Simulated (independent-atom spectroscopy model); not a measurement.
## X-ray reflectivity of IrO₂ / CoSi₂ / La₂O₃ / SiC

Calculated: specular X-ray reflectivity by Parratt recursion with Névot-Croce roughness and Henke factors; no beam divergence or background; θ is the grazing angle of incidence, not 2θ. Photon energy 10000 eV; layers from the top.

```csv
layer,density (g/cm³),thickness (nm),roughness of its top (nm)
IrO₂,10.03,4.76,0.97
CoSi₂,4.33,9.37,0.73
La₂O₃,6.27,53.7,0.61
SiC,3.21,substrate,0.44
```

| θ (°) | log₁₀ R |
| --- | --- |
| 0.06 | -0.01 |
| 0.07 | -0.01 |
| 0.08 | -0.01 |
| 0.09 | -0.02 |
| 0.1 | -0.02 |
| 0.11 | -0.02 |
| 0.12 | -0.02 |
| 0.13 | -0.03 |
| 0.14 | -0.03 |
| 0.15 | -0.03 |
| 0.16 | -0.03 |
| 0.17 | -0.04 |
| 0.18 | -0.04 |
| 0.19 | -0.05 |
| 0.2 | -0.05 |
| 0.21 | -0.06 |
| 0.22 | -0.07 |
| 0.23 | -0.08 |
| 0.24 | -0.10 |
| 0.25 | -0.14 |
| 0.26 | -0.24 |
| 0.27 | -0.49 |
| 0.28 | -0.65 |
| 0.29 | -0.61 |
| 0.3 | -0.59 |
| 0.31 | -0.59 |
| 0.32 | -0.57 |
| 0.33 | -0.62 |
| 0.34 | -0.68 |
| 0.35 | -0.67 |
| 0.36 | -0.72 |
| 0.37 | -0.83 |
| 0.38 | -0.88 |
| 0.39 | -0.90 |
| 0.4 | -0.98 |
| 0.41 | -1.12 |
| 0.42 | -1.19 |
| 0.43 | -1.19 |
| 0.44 | -1.27 |
| 0.45 | -1.43 |
| 0.46 | -1.50 |
| 0.47 | -1.46 |
| 0.48 | -1.49 |
| 0.49 | -1.62 |
| 0.5 | -1.72 |
| 0.51 | -1.68 |
| 0.52 | -1.64 |
| 0.53 | -1.72 |
| 0.54 | -1.86 |
| 0.55 | -1.90 |

The reflectivity stays below one half from 0.27° on. Away from its ends the grid shows 3 minima deeper than 0.02 in log₁₀ R, and log₁₀ R is -1.9 at 0.55°.
